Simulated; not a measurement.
BaC$_{2}$ in space group R-3m (No. 166; Ba on 3a, C on 6c) at seven volumes, the unnamed program at the HSE06 level (PAW), shape and atoms relaxed at each. One row is withheld.

```
V (Å³/atom)  P (GPa)
-----------  -------
17.461          5.67
18.037          3.47
18.612             ?
19.188          0.02
19.764         -1.33
20.339         -2.47
20.915         -3.43
```

### Question
Fit the shown pressures and predict the withheld one.

### Answer
P = (3/2)B₀(x^(7/2) − x^(5/2))[1 + (3/4)(B′ − 4)(x − 1)] with x = (V₀/V)^(2/3). Least squares on the six rows gives V₀ = 19.195 Å³/atom, B₀ = 48.5 GPa, B′ = 4.47. At V = 18.612, x = 1.0208 and P = 1.60 GPa. The run itself gave 1.60 GPa.

The first step of the workflow began from a Materials Project structure, measured or hypothetical; the Crystallography Open Database copy checked does not list it. Its standing as an ambient phase is unchecked. The HSE06 relaxation kept the symmetry of its start; its stability against distortions is not shown here. Spin–orbit coupling is left out wherever it is not named.

Potentials: the later of the program's two PAW sets.
